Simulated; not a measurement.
Pr:
```
CELL_PARAMETERS angstrom
      3.25635     0.00000     0.00000
     -1.62817     2.82008     0.00000
      0.00000     0.00000    10.59618
ATOMIC_POSITIONS crystal
  Pr 0.00000 0.00000 0.00000
  Pr 0.00000 0.00000 0.50000
  Pr 0.33333 0.66667 0.25000
  Pr 0.66667 0.33333 0.75000
```
Starting moments (μB, in the order of the atoms Pr Pr Pr Pr): 2.2 2.2 2.2 2.2.

Relaxed with PBE+D3(BJ). Special points in fractions of this cell's reciprocal vectors: Γ (0.000, 0.000, 0.000); M (0.500, 0.000, 0.000); K (0.333, 0.333, 0.000); A (0.000, 0.000, 0.500); L (0.500, 0.000, 0.500); H (0.333, 0.333, 0.500).

Q: List the band energies nearest the Fermi level at these points for DFT-PBE+D3(BJ) with PAW potentials.

A: In eV from the Fermi level; about four levels below and three above (degenerate sets whole), none deeper than 8.9 eV; points with the same levels are listed once.

```
k                            below                          above
---  -----------------------------  -----------------------------
Γ ↑        -0.03 -0.01 -0.01 -0.01            0.13 0.13 0.14 0.14
M ↑        -0.09 -0.09 -0.06 -0.05            0.04 0.10 0.12 0.12
K ↑        -0.06 -0.06 -0.05 -0.04                 0.06 0.24 0.24
A ↑        -0.05 -0.05 -0.05 -0.05  0.04 0.04 0.10 0.10 0.10 0.10
L ↑        -0.11 -0.11 -0.07 -0.07            0.05 0.05 0.06 0.06
H ↑        -0.20 -0.20 -0.14 -0.14            0.04 0.04 0.13 0.13
Γ ↓        -2.62 -1.84 -1.33 -1.24            0.43 0.48 0.72 0.72
M ↓        -1.36 -0.86 -0.22 -0.05                 0.62 0.86 1.05
K ↓  -1.39 -1.39 -0.77 -0.53 -0.53            0.91 1.02 1.13 1.13
A ↓        -1.92 -1.92 -1.64 -1.64            0.34 0.34 0.64 0.64
L ↓        -1.58 -1.58 -1.23 -1.23            0.48 0.48 1.07 1.07
H ↓        -1.68 -1.68 -0.13 -0.13            0.22 0.22 0.68 0.68
```

Space group P6_3/mmc (dhcp (α-La type)). Symmetry was held in the PBE+D3(BJ) relaxation. Magnetic state: ferromagnetic, the only order run, not a proven ground state. The volume lies over 15 % below that of the usual cell of this phase: another minimum, or an error of the functional. The 4f shell is in the valence, and the state reached may lie above the lowest one. No Hubbard U is applied. The pairwise dispersion correction was not fitted to metals. Spin–orbit coupling is left out wherever it is not named.

Potentials: the later of the program's two PAW sets.
